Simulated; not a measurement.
ZrC, in the lowest among the structures calculated here: Fm-3m (No. 225), cF8, rock salt type; a = b = c = 4.711 Å, α = β = γ = 90.00°; C 4a (0.000, 0.000, 0.000); Zr 4b (0.500, 0.500, 0.500). Level of theory: r2SCAN (plane waves to 500 eV, PAW, scalar-relativistic). Element references, the lowest calculated here: Zr (P6/mmm, not the ambient form), C (R-3m).

Total energies (eV/atom, σ → 0; comparable only within this code, potentials and settings):

| phase | E (eV/atom) |
|---|---|
| ZrC (Fm-3m) | -2224.354 |
| Zr (P6/mmm) | -4195.035 |
| C (R-3m) | -251.669 |

Question: What is the formation energy of this Fm-3m form of ZrC from the elements?

Answer: E_f = -2224.354 − [1 × (-4195.035) + 1 × (-251.669)] / 2 = -1.00 eV/atom (-2.0 eV per formula unit).

Static energies, no anion corrections, no zero-point energy. Values are rounded to 0.01 eV/atom. The compounds carry no spin polarisation.
